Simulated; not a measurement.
A distorted cell of SiSe2 (SiS2 type, space group Ibam):

```xyz
6
Lattice="-3.3074 5.6346 2.9663 3.3074 -5.6346 2.9663 3.3074 5.6346 -2.9663" Properties=species:S:1:pos:R:3 pbc="T T T"
Se     2.0562     4.3967     0.0000
Se    -2.0562     4.3967     2.9663
Se     5.3636     1.2379     0.0000
Se     0.9857     0.9723     2.7007
Si     0.0000     0.0000     1.4831
Si     0.0000     0.0000     4.4494
```

All values below come from PBE (plane waves to 420 eV, PAW, scalar-relativistic). k mesh 6×6×6 (Γ-centred), Fermi-Dirac smearing 0.05 eV. The energy includes the smearing's −TS. Compression counts positive. SiSe2 was relaxed with its symmetry unable to fall. SiSe2 is known in this structure of chains, but PBE without a dispersion correction leaves the chains too far apart, so the cell is larger than the real one.

Predict the force on every atom, in eV/Å.


| atom | Fx | Fy | Fz |
|---|---|---|---|
| Se1 | -0.660 | -0.654 | 0.014 |
| Se2 | 0.059 | 0.051 | -0.469 |
| Se3 | 0.047 | 0.050 | -0.471 |
| Se4 | 8.611 | 8.507 | 8.010 |
| Si5 | -7.047 | -6.953 | -7.747 |
| Si6 | -1.011 | -1.002 | 0.663 |

What is the stress tensor (GPa)?


```
   6.74     6.69     5.70
   6.69     6.57     5.62
   5.70     5.62     7.98
```
The pressure, a third of the trace, is 7.09 GPa.

In it atom 4 sits (-0.266, -0.266, -0.266) Å away from its relaxed site. What is its energy relative to the relaxed cell?

2483 meV/cell.

(A displaced cell: forces are minus the slopes of the energy, force constants its curvatures, and phonons follow from these.)
